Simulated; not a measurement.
**BH: reading a single point**

```yaml
crystal:
  lattice:
    - [3.17596, 0.00000, 0.00000]
    - [-1.58798, 2.75047, 0.00000]
    - [0.00000, 0.00000, 4.47786]
  atoms:
    - { symbol: B, position: [0.33330, 0.66670, 0.07500] }
    - { symbol: B, position: [0.66670, 0.33330, 0.92500] }
    - { symbol: H, position: [0.33330, 0.66670, 0.33796] }
    - { symbol: H, position: [0.66670, 0.33330, 0.66204] }
```

Method: r2SCAN, no spin polarisation; PAW, plane waves to 500 eV, 12×12×8 Γ-centred mesh, fermi-dirac occupations (width 0.1 eV), atoms fixed.

Task: What happens at the Fermi level?

Result: It is a metal, with about 1.1 states/eV a cell as the mean within 0.25 eV of the Fermi level, mostly B p (80 %) and H s (14 %).

Task: What is the formation energy?

Result: 0.79 eV an atom against the elements' usual phases (free molecules for gases, crystals otherwise, with no correction for O₂ or N₂), so at this geometry it isn't bound against them. Relaxing would lower it.

Task: Give the Bader charges.

Result: Bader charges in e: B +0.63, H -0.63. In the mean B gives up most and H takes most.

Task: Is the cell too large or too small?

Result: The pressure is -9.5 GPa (compression positive), so with the atoms held at these fractions the cell would first shrink; the forces are large, so a full relaxation may end otherwise. The principal stresses -20.2, -20.2, 11.9 GPa differ, so its shape would change too.

Origin: a known structure type with other elements, at an estimated volume, so it need not be a known compound.

The run behind this (4 atoms in its input) took 45 s of wall time on one thread (processor not recorded). The program was a development build.
